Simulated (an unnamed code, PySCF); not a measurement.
## FIn (SMILES [F][In]): values from several kinds of calculation

**Molecular properties.** Dipole moment: 3.38 D (CAM-B3LYP/def2-TZVPD, PySCF) [1]. Dipole moment: 3.16 D (PBE/def2-TZVPD, PySCF) [1]. Dipole moment: 3.40 D (PBE0/def2-TZVPD, PySCF) [2]. Dipole moment: 3.12 D (r2SCAN/def2-TZVPD, PySCF) [1]. Highest occupied level: -8.92 eV (CAM-B3LYP/def2-TZVPD, PySCF) [1]. Highest occupied level: -6.55 eV (PBE/def2-TZVPD, PySCF) [2]. Highest occupied level: -6.53 eV (PBE/def2-TZVPD, PySCF) [1]. Highest occupied level: -7.61 eV (PBE0/def2-TZVPD, PySCF) [2]. Highest occupied level: -6.79 eV (r2SCAN/def2-TZVPD, PySCF) [1]. Highest occupied level: -9.83 eV (ωB97X/def2-TZVPD, PySCF) [2]. Mean static polarisability: 40.3 bohr³ (CAM-B3LYP/def2-TZVPD, PySCF) [1]. Mean static polarisability: 41.7 bohr³ (PBE/def2-TZVPD, PySCF) [1]. Mean static polarisability: 41.7 bohr³ (PBE/def2-TZVPD, PySCF) [2]. Mean static polarisability: 41.2 bohr³ (PBE0/def2-TZVPD, PySCF) [2]. Mean static polarisability: 41.0 bohr³ (r2SCAN/def2-TZVPD, PySCF) [1]. Orbital gap: 4.27 eV (PBE/def2-TZVPD, PySCF) [2]. Orbital gap: 4.27 eV (PBE/def2-TZVPD, PySCF) [1]. Orbital gap: 5.96 eV (PBE0/def2-TZVPD, PySCF) [2]. Orbital gap: 4.75 eV (r2SCAN/def2-TZVPD, PySCF) [1]. Orbital gap: 9.82 eV (ωB97X/def2-TZVPD, PySCF) [2]. Atomisation energy: 130.8 kcal/mol (CCSD(T)/CBS(def2-TZVPP,def2-QZVPP) + [CCSDT(Q) - CCSD(T)]/def2-QZVPP + [CCSDTQ - CCSDT(Q)]/def2-SVP, the unnamed code) [3]. Vertical ionisation energy (to the doublet): 9.78 eV (CCSD(T)/CBS(def2-TZVPPD,def2-QZVPPD), the unnamed code) [4].

[1] gas phase, geometry r2SCAN-D4/def2-TZVP. [2] gas phase, geometry B3LYP-D3(BJ)/def2-TZVP. [3] electronic, to ground-state atoms. No spin-orbit coupling. [4] geometry B3LYP-D3(BJ)/def2-TZVP (unnamed code). Frozen core, no spin-orbit coupling.

Each value carries the errors of the level beside it; levels differ from row to row.
